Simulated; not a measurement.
Profile along the Hf–O line in BaHfO3 (cubic perovskite)

BaHfO3 (cubic perovskite)

```
CELL_PARAMETERS angstrom
      4.15753     0.00000     0.00000
      0.00000     4.15753     0.00000
      0.00000     0.00000     4.15753
ATOMIC_POSITIONS crystal
  Ba 0.50000 0.50000 0.50000
  Hf 0.00000 0.00000 0.00000
  O  0.00000 0.50000 0.00000
  O  0.50000 0.00000 0.00000
  O  0.00000 0.00000 0.50000
```

Fields along a shortest Hf–O line of a {110} plane (2.08 Å), from Hf to O, interpolated on the slice's grid (step about 0.2 Å). Method: PBEsol (plane waves to 420 eV, PAW, scalar-relativistic). k mesh 8×8×8. Inside the PAW spheres the values are not all-electron values, and peaks at nuclei hang on which shells count as valence. BaHfO3 is run without spin polarisation. BaHfO3 was relaxed with its symmetry unable to fall. Spin-orbit coupling is left out, though Hf is heavy. The relaxation of BaHfO3 began in P4mm and ended in this group.

```tsv
distance from Hf (Å)	valence electron density (e/Å³)	electron localisation function	density of the highest valence band (e/Å³)	density of the lowest conduction band (e/Å³)
0.00	33.32	x	0.002	0.001
0.10	33.32	x	0.002	0.001
0.21	29.49	x	0.005	0.002
0.31	23.38	x	0.009	0.002
0.42	16.93	0.85	0.011	0.003
0.52	11.17	0.85	0.010	0.002
0.62	6.69	0.79	0.007	0.002
0.73	3.69	0.63	0.005	0.001
0.83	2.01	0.44	0.004	0.001
0.94	1.16	0.27	0.007	0.001
1.04	0.80	0.20	0.012	0.001
1.14	0.72	0.27	0.021	0.001
1.25	0.87	0.51	0.035	0.001
1.35	1.25	0.74	0.057	0.003
1.46	1.92	0.82	0.088	0.005
1.56	2.97	0.82	0.116	0.008
1.66	4.30	0.74	0.127	0.012
1.77	5.71	x	0.114	0.015
1.87	6.84	x	0.076	0.019
1.98	7.46	x	0.027	0.021
2.08	7.63	x	0.002	0.021
```

x: too close to a nucleus for the ELF to mean much. Band densities are of whole bands, smooth part only.

Density on the Hf–O line (2.08 Å) at its density minimum, 1.1 Å from Hf: 0.72 e/Å³. ELF at that point: 0.27. Element round which the density of the highest valence band (whole band, smooth part) is largest on this plane: O.
